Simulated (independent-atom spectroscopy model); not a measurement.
## Microprobe k-ratios of Nb₃Ir

Material: Nb₃Ir, density 11.558 g/cm³ (from a cell in the Crystallography Open Database). Simulated microprobe data: single-scattering Monte Carlo (8000 tracks, Dirac elastic cross sections, Joy-Luo stopping), k-ratios against notional pure-element standards, absorption on the way out, no fluorescence or Coster-Kronig feeding. H to Be give no line.

Input settings:

```yaml
task: "epma"
elements: ["Nb", "Ir"]
counts: [3, 1]
density: 11.558   # g/cm^3
beam_energy: 5.0   # keV
take_off_angle: 40   # deg
```

Beam 5 keV at normal incidence, take-off angle 40°.

| line | mass share (%) | k-ratio | k / mass fraction | escaping fraction | mean depth (nm) |
| --- | --- | --- | --- | --- | --- |
| Nb Lα | 59.2 | 0.630 | 1.06 | 0.95 | 22 |
| Ir Mα | 40.8 | 0.349 | 0.86 | 0.96 | 23 |

Run: 0.14 s of CPU time on 1 thread of Intel(R) Xeon(R) Processor @ 2.60GHz (shared host), peak memory 0.87 GiB. The time includes the standards where they had not yet been cached.
